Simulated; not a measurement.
With DFT-r²SCAN with PAW potentials, GaP in the rock salt structure (Fm-3m) relaxes to a = 5.119 Å. Ga has 6 nearest neighbours from 2.56 Å (octahedral); P has 6 nearest neighbours from 2.56 Å (octahedral). Its formation energy from the elements is -31 meV/atom, with no fitted shifts.

Electronic character: metallic (no gap). Gap from r²SCAN with spin–orbit coupling: none (metallic).

The bulk modulus is 98.8 GPa. The relaxed-ion elastic constants in GPa are C11 = 179, C12 = 58.2, C44 = 31.3. The elastic constants imply a Debye temperature near 373 K. Bader charges are Ga +0.85, P -0.85 e.

The start of the workflow was typed in or built on a structure type; neither database checked (COD, Materials Project) lists it. It is not the phase usual at ambient conditions (space group No. 216). The cell was relaxed with r²SCAN under the symmetry of its start; its stability against distortions is not shown here. As this level gives no gap, shear constants depend on the k-mesh and smearing (Fermi–Dirac, 0.1 eV here). The references are the lowest solids computed at this level, not always the standard phases. Spin–orbit coupling is left out wherever it is not named.

Potentials: the earlier of the program's two PAW sets. The files were generated under PBE; for other functionals the program regenerates the frozen cores, and for LDA and PBEsol the local potential too.
